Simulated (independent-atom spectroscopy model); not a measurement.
## Angle-resolved photoemission from 0.34 nm NiO on Si

Calculated: angle-resolved photoelectron peak ratio of a uniform film on a substrate, with effective attenuation lengths from TPP-2M inelastic mean free paths (nominal band gaps) corrected for elastic scattering by the single-scattering albedo, Dirac-Hartree-Slater cross sections, magic-angle geometry in the dipole approximation. Angles are from the surface normal. Film NiO (6.23 g/cm³) on Si (2.33 g/cm³), photon energy 1486.7 eV, peaks Ni 2p3/2 (film) and Si 2s (substrate).

Attenuation lengths: 1.05 nm for the film peak in the film, 1.98 nm for the substrate peak in the film and 2.75 nm in the substrate.

The ratio is R = R∞·[1 − exp(−d/(L_f cos θ))]/exp(−d/(L_s cos θ)), with L_f and L_s the first two lengths and R∞ = 5.684 the ratio of the bulk signals, which holds the third.

```
emission angle (°)  film/substrate ratio
                 0                  1.87
                10                  1.90
                20                  1.99
                30                  2.16
                40                  2.45
                45                  2.66
                50                  2.94
                55                  3.31
```
